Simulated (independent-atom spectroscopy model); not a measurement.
k-ratios are calculated against notional pure-element standards by Monte Carlo with 8000 tracks; absorption is included, secondary fluorescence is not, and H to Be give no line.

Problem. At 15 keV and take-off angle 40° a compound of density 10.979 g/cm³ gives the k-ratios Hf Lα 0.866, Si Kα 0.0649. It holds only these elements. What is its simplest formula?

Solution. The composition follows by iterating the matrix correction: Hf₃Si₂, with mass fractions Hf 90.5 %, Si 9.5 %. The matrix corrections, mass fraction over k-ratio, are Hf 1.05, Si 1.46; the escaping fractions of the generated X-rays are Hf 0.97, Si 0.46.

Run: 0.61 s of CPU time on 1 thread of Intel(R) Xeon(R) Processor @ 2.60GHz (shared host), peak memory 0.87 GiB. The time includes the standards where they had not yet been cached.
